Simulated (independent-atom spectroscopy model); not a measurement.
Model calculation of the refractive index n = 1 − δ + i β from Henke atomic scattering factors, independent atoms; the tables cover 30 eV to 30 keV.

The intended calculation: VAsRh, density 8.697 g/cm³, photon energy 2293.2 eV.

Question: The run returned δ = 2.780e-01 and β = 4.726e-02. What was wrong with the input?

Answer: The density was typed in kg/m³, 1000 times too large, and δ and β scale with it. The sound input gives δ = 2.780e-04 and β = 4.726e-05. The typed input was:

```yaml
formula: VAsRh
density: 8697   # g/cm3
photon_energy: 2293.2   # eV
```
